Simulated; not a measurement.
Question: Each is relaxed and computed with an electronic-structure code at the PBEsol level (PAW). Which is the only metal?
(A) InSb, P6_3mc (In on 2b, Sb on 2b, In on 2a, Sb on 2a)
(B) Ca3SbN, anti-perovskite
(C) AlInSb2, R3m (Al on 3a, In on 3a, Sb on 3a, Sb on 3a)
(D) InGaP2, R3m (In on 3a, Ga on 3a, P on 3a, P on 3a)

Answer: A, InSb, P6_3mc (In on 2b, Sb on 2b, In on 2a, Sb on 2a). InSb: metal; AlInSb2: gap 0.41 eV (direct); InGaP2: gap 0.66 eV (direct); Ca3SbN: gap 0.33 eV (direct). Typed or built starts, not in the databases checked: InSb, P6_3mc (In on 2b, Sb on 2b, In on 2a, Sb on 2a). Not the usual ambient phase: InSb, P6_3mc (In on 2b, Sb on 2b, In on 2a, Sb on 2a). Standing as an ambient phase not checked: AlInSb2, R3m (Al on 3a, In on 3a, Sb on 3a, Sb on 3a); InGaP2, R3m (In on 3a, Ga on 3a, P on 3a, P on 3a); Ca3SbN, anti-perovskite. Perhaps ordered models of mixed-site phases: AlInSb2, R3m (Al on 3a, In on 3a, Sb on 3a, Sb on 3a); InGaP2, R3m (In on 3a, Ga on 3a, P on 3a, P on 3a). All cells were relaxed under the symmetry of their starts (and spin orders); stability against distortions was not tested throughout. Spin–orbit coupling is left out wherever it is not named.

Potentials: the later of the program's two PAW sets.
